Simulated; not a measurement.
TaMo:
Space group Fm-3m (No. 225); a = 5.2767 Å, b = 5.2767 Å, c = 5.2767 Å, α = 90.00°, β = 90.00°, γ = 90.00°

```tsv
atom	site	symmetry	x	y	z
Ta	4a	m-3m	0.0000	0.0000	0.0000
Mo	4b	m-3m	0.5000	0.5000	0.5000
```
(The calculation used a cell of 2 atoms; values per cell refer to that cell.)

Relaxed with PBEsol.

### Question
Decompose the optical modes at the zone centre into irreducible representations, and say which are infrared and Raman allowed.

### Answer
Point group m-3m: Γ_opt = T1u. Infrared: T1u. Raman: none.

### Question
Assign frequencies (DFPT, PBEsol (plane waves, PAW)).

### Answer
T1u 242 cm⁻¹.

The start of the workflow was typed in or built on a structure type; neither database checked (COD, Materials Project) lists it. Its standing as an ambient phase is unchecked. Symmetry was held in the PBEsol relaxation. At this level the phase is mechanically unstable. No spin polarisation was allowed. Its formation energy is positive at this level, so the cell may be metastable or incomplete. As this level gives no gap, phonon frequencies hold no LO–TO term and depend on the k-mesh and smearing (Fermi–Dirac, 0.1 eV here). Spin–orbit coupling is left out wherever it is not named.

Potentials: the earlier of the program's two PAW sets. The files were generated under PBE; for other functionals the program regenerates the frozen cores, and for LDA and PBEsol the local potential too.
